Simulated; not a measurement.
A starting guess for Nb:

```xyz
1
Lattice="-1.6500 1.6500 1.6500 1.6500 -1.6500 1.6500 1.6500 1.6500 -1.6500" Properties=species:S:1:pos:R:3 pbc="T T T"
Nb     0.0000     0.0000     0.0000
```

Question: What pressure does DFT-r²SCAN with PAW potentials find here?

Answer: 1.0 GPa.

Question: Cell and atoms are relaxed under the start's symmetry. What changes?

Answer: The volume grows by 0.6 % and the energy changes by 0 meV/atom; space group Im-3m. Structure at the end of this first relaxation, on a 14×14×14 k-mesh:
```xyz
1
Lattice="-1.6533 1.6533 1.6533 1.6533 -1.6533 1.6533 1.6533 1.6533 -1.6533" Properties=species:S:1:pos:R:3 pbc="T T T"
Nb     0.0000     0.0000     0.0000
```

The cell was relaxed with r²SCAN under the symmetry of its start. No spin polarisation was allowed.

Potentials: the earlier of the program's two PAW sets. The files were generated under PBE; for other functionals the program regenerates the frozen cores, and for LDA and PBEsol the local potential too.
